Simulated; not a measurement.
All numbers below come from an electronic-structure code, DFT PBE, scalar-relativistic, plane waves, PAW. All cells share a 420 eV cutoff and Γ-centred k meshes spaced at most about 0.3 Å⁻¹ (about 0.25 or finer for metals, 2π included). No spin polarisation.

Temperature and zero-point effects are left out.

Two forms of CaCuH₂ were relaxed alike.

1.

```xyz
4
Lattice="1.9452 1.1231 4.3574 -1.9452 1.1231 4.3574 0.0000 -2.2462 4.3574" Properties=species:S:1:pos:R:3 pbc="T T T"
Ca    0.0000    0.0000    6.5361
Cu    0.0000    0.0000    0.0000
H     0.0000    0.0000   11.5271
H     0.0000    0.0000    1.5450
```

2.

```xyz
4
Lattice="3.6459 0.0000 0.0000 0.0000 3.6459 0.0000 0.0000 0.0000 3.4125" Properties=species:S:1:pos:R:3 pbc="T T T"
Ca    0.0000    0.0000    0.0000
Cu    1.8229    1.8229    1.7063
H     0.0000    1.8229    1.7063
H     1.8229    0.0000    1.7063
```

Problem. Which would you expect to be lower, and how large is the difference?

Solution. Cell 2 is lower, by 57 meV/atom. Cell 1 has space group R-3m (No. 166), 14.3 Å³/atom and no gap on its mesh; cell 2 has space group P4/mmm (No. 123), 11.3 Å³/atom and no gap. Counting H atoms around Ca and Cu (those within 1.25 times the shortest such distance or 1.15 times the sum of covalent radii), cell 1 has Ca 6, Cu 2 and cell 2 has Ca 8, Cu 4. The denser one is the lower, and pressure would at first widen the difference. In cell 1, Ca is surrounded by 6 H at 2.33 Å and 6 Cu at 3.13 Å; Cu has 2 H at 1.55 Å and 6 Ca at 3.13 Å; around H lie 1 Cu at 1.55 Å and 3 Ca at 2.33 Å. In cell 2, Ca is surrounded by 8 H at 2.50 Å and 8 Cu at 3.09 Å; Cu is surrounded by 4 H at 1.82 Å and 8 Ca at 3.09 Å; around H lie 2 Cu at 1.82 Å and 4 Ca at 2.50 Å. Both come from invented guesses.

With hydrogen, zero-point motion can shift such differences by 10 meV/atom or more. Cells relaxed within their symmetry can be saddle points.
